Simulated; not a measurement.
Input file for the program:

Input:
```yaml
crystal:
  lattice:
    - [0.0, 2.8663103559, 2.8663103559]
    - [2.8663103559, 0.0, 2.8663103559]
    - [2.8663103559, 2.8663103559, 0.0]
  atoms:
    - { symbol: Zn, position: [0.0, 0.0, 0.0] }
    - { symbol: Se, position: [0.25, 0.25, 0.25] }
kpoints:
  mp_grid: { grid: [8, 8, 8] }
  band_path:
    path:
      - [[0.0, 0.0, 0.0], [0.5, 0.0, 0.5], [0.625, 0.25, 0.625]]  # Γ-X-U
      - [[0.375, 0.375, 0.75], [0.0, 0.0, 0.0], [0.5, 0.5, 0.5], [0.5, 0.25, 0.75], [0.5, 0.0, 0.5]]  # K-Γ-L-W-X
      - [VBM, CBM]
    npoints: 18
basis: { xc_grid: 2 }
hamiltonian:
  xc: pbe
  pseudopotentials: { kind: paw }
scf:
  n_extra_bands: 8
  convergence: { dr2_threshold: 0.0000000001 }
  occupations: { method: fixed }
checkpoint: { write: static.run }
output:
  forces: true
  stress: true
  eigenvalues: true
  cutoff_correction: 700 eV
  dos:
    e_range: [-15.0, 12.0]
    de: 0.05
    nscf_kmesh: { grid: [13, 13, 13] }
    projected: { site_lists: { cell: [Se, Zn] } }
```

Output (shortened):

```
Pseudopotential: Zn, paw, valence charge 12
Pseudopotential: Se, paw, valence charge 16
Functional definition: PBE
Crystal: 2 atoms, lattice volume = 47.098 Å³
Basis set: ecut = 420 eV, 941 PW (Γ), exchange–correlation on 60×60×60 points (8 copies of the dense FFT grid, shifted against one another)
Bands: 22, of which v1, the nominal top of the filled ones, is band 14 counted from 1 (13 counted from 0)
Symmetry: 24 space group operations
Space group: F-43m (ITA 216), of the structure as read, at distance tolerance 3.6e-5 Å
k-points: 29 of 512 (time reversal used)
SCF iter   1: F=—  HF=-8789.536583 eV  |F-HF|=—  |Δ(HF+E_count)|=         —  Δρ=7.93e-4  dr2=4.99e-4  ethr=1.77e-3  ⟨swp⟩=5.0  Hψ=2708  notcnv=0  defer=166
preconditioner: auto → none
SCF iter   2: F=—  HF=-8789.536334 eV  |F-HF|=—  |Δ(HF+E_count)|=   2.49e-4  Δρ=4.69e-4  dr2=5.43e-5  ethr=1.78e-6  ⟨swp⟩=2.4  Hψ=1144  notcnv=0  defer=169
SCF iter   3: F=—  HF=-8789.536347 eV  |F-HF|=—  |Δ(HF+E_count)|=   1.36e-5  Δρ=1.91e-4  dr2=1.20e-5  ethr=1.94e-7  ⟨swp⟩=2.0  Hψ=801  notcnv=0  defer=160
SCF iter   4: F=—  HF=-8789.536353 eV  |F-HF|=—  |Δ(HF+E_count)|=   5.59e-6  Δρ=7.76e-5  dr2=1.24e-6  ethr=4.28e-8  ⟨swp⟩=2.0  Hψ=775  notcnv=0  defer=96
SCF iter   5: F=—  HF=-8789.536356 eV  |F-HF|=—  |Δ(HF+E_count)|=   2.98e-6  Δρ=8.71e-6  dr2=3.54e-8  ethr=4.42e-9  ⟨swp⟩=2.0  Hψ=804  notcnv=0  defer=95
SCF iter   6: F=—  HF=-8789.536356 eV  |F-HF|=—  |Δ(HF+E_count)|=   5.29e-8  Δρ=3.92e-6  dr2=5.94e-9  ethr=1.26e-10  ⟨swp⟩=2.0  Hψ=949  notcnv=0  defer=95
SCF iter   7: F=—  HF=-8789.536356 eV  |F-HF|=—  |Δ(HF+E_count)|=   1.45e-9  Δρ=8.09e-7  dr2=1.83e-10  ethr=2.12e-11  ⟨swp⟩=2.0  Hψ=949  notcnv=0  defer=95
SCF iter   8: F=-8789.536356 eV  HF=-8789.536356 eV  |F-HF|=1.09e-11  |Δ(HF+E_count)|=  3.86e-10  Δρ=2.16e-7  dr2=1.44e-11  ethr=1.00e-12  ⟨swp⟩=8.8  Hψ=3215  notcnv=0
SCF 1 converged in 8 iterations: F = -8789.536356 eV  dr2 = 1.44e-11
NSCF: frozen V_eff on 16 k-points
NSCF: frozen V_eff on 16 k-points
NSCF: frozen V_eff on 7 k-points
NSCF: frozen V_eff on 2 k-points
NSCF: frozen V_eff on 2 k-points
NSCF: frozen V_eff on 2 k-points
NSCF: frozen V_eff on 2 k-points
NSCF: frozen V_eff on 2 k-points
NSCF: frozen V_eff on 2 k-points
NSCF: frozen V_eff on 129 k-points
NSCF: frozen V_eff on 84 k-points
SCF converged after 8 iterations
Free energy (F): -8789.536356 eV
Harris-Foulkes:  -8789.536356 eV  (|F-HF|=1.09e-11)
Internal energy: -8789.536356 eV  (E = F + TS)
E sigma→0 (E₀):  -8789.536356 eV
Estimated correction to a cutoff of 700 eV: -0.003250 eV
Fermi energy:    6.317969 eV
--- Per-component energies (eV) ---
  E_band       = -391.724779
  E_kinetic    = 249.337770
  E_local      = -4442.163685  (includes V_loc(G=0)·N_el)
  E_nonlocal   = 18.691681
  E_hartree    = 2055.479605
  E_xc         = -241.029206
  E_vxc        = -149.655120  (∫ρ·V_xc dr)
  E_paw        = -3739.770306  (= ΣΔE_a)
  E_vpaw       = -178.893540  (= ΣTr[D̂ρ^β])
  E_aug_tail   = -0.000934  (compensation charges beyond the density's cutoff)
  E_ewald      = -2690.081281
  E_smearing   =  0.000000  (= −TS)
  E_closure    = 0.000000  (closes the sum)
  Σ components = -8789.536356   (vs F -8789.536356, Δ=0.00e0)
  [band-id]    e_kinetic+e_local+e_nonlocal+2·e_hartree+e_vxc+e_vpaw+e_augmentation_tail = -391.724618   (vs E_band -391.724779, Δ=1.61e-4)
--- Forces (eV/Å), atoms counted from 1 ---
  atom   1  Zn     0.00000000     0.00000000     0.00000000
  atom   2  Se     0.00000000     0.00000000     0.00000000
  max |Σ_I F_I| component: 1.80e-16 eV/Å
--- Stress (GPa, compression-positive) ---
        0.006939       0.000000       0.000000
        0.000000       0.006939       0.000000
        0.000000       0.000000       0.006939
  P = ⅓ Tr σ = 0.0069 GPa (0.069 kbar)
--- Band table (eV; the first three rows and the last of 29) ---
  k-point 0: bands = ["-40.4639", "-40.4639", "-40.4639", "-40.4601", "-40.4601", "-6.7303", "-0.1040", "-0.1040", "-0.1040", "0.2366", "0.2366", "6.3180", "6.3180", "6.3180", "7.4708", "12.1372", "12.1372", "12.1372", "16.1132", "17.7327", "17.7327", "19.2911"]
  k-point 1: bands = ["-40.4639", "-40.4639", "-40.4639", "-40.4601", "-40.4601", "-6.6362", "-0.0951", "-0.0893", "-0.0893", "0.2354", "0.2354", "5.0226", "6.1756", "6.1756", "8.4657", "12.0531", "12.3794", "12.3794", "16.9676", "16.9676", "16.9734", "18.6835"]
  k-point 2: bands = ["-40.4639", "-40.4639", "-40.4639", "-40.4601", "-40.4601", "-6.3928", "-0.0571", "-0.0571", "-0.0369", "0.2368", "0.2368", "3.3598", "5.8696", "5.8696", "8.9758", "12.7470", "12.7470", "12.7870", "16.7285", "16.7285", "16.9676", "20.0908"]
  k-point 28: bands = ["-40.4639", "-40.4638", "-40.4636", "-40.4601", "-40.4600", "-5.7463", "0.0109", "0.0858", "0.2090", "0.2107", "0.5101", "1.7994", "3.6955", "3.8132", "11.7116", "11.8013", "13.2109", "14.0343", "17.7707", "19.9440", "20.2122", "20.7909"]
```

Cost: about 22 core-seconds (a rough figure) on shared cores.

The PBE relaxation kept the symmetry of its start. Spin–orbit coupling is left out wherever it is not named.

Potentials: the later of the program's two PAW sets.

The program is a plane-wave DFT code.
